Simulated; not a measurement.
**How far is this Cr2B from the hull?**

The calculation used DFT PBE, scalar-relativistic, plane waves, PAW. Settings: cutoff 420 eV, Γ-centred meshes spaced at most about 0.3 Å⁻¹, and about 0.25 Å⁻¹ or finer for metals (2π included), Gaussian smearing. No spin polarisation.

The zero of energy is the elements' standard structures at the same level; no fitted shifts are applied.

Temperature and zero-point effects are left out.

The competitors are the elements and 7 reference phases of this chemical system (from databases or known types: Cr2B, Cr2B3, Cr3B4, Cr5B3, CrB, CrB2, CrB4), relaxed at the same level; other known phases may be missing.

The candidate was reached from: random cell.

```
Cr B
1.0
    -1.79349    1.79349    2.43455
     1.79349   -1.79349    2.43455
     1.79349    1.79349   -2.43455
Cr B
2 1
Direct
  0.75000 0.25000 0.50000
  0.25000 0.75000 0.50000
  0.00000 0.00000 0.00000
```

Q: Where does it stand against these competitors?

A: Not the lowest form: another structure of the same formula lies lower. Its formation energy is 0.133 eV/atom. The lowest competing phase at this composition is this:

| phase | space group | source | share of atoms | ΔE_f (eV/atom) |
| --- | --- | --- | --- | --- |
| Cr2B | Fddd (No. 70) | Materials Project | 1.0000 | -0.379 |

The candidate lies 0.51 eV/atom above this phase. The candidate matches no cell in the subsets of the Crystallography Open Database and the Materials Project at hand. A phase this far over the hull is unlikely to be made. Shaken at random and relaxed again it fell by 66 meV/atom, so it probably isn't a firm minimum. The Crystallography Open Database lists this formula in another space group (No. 140).
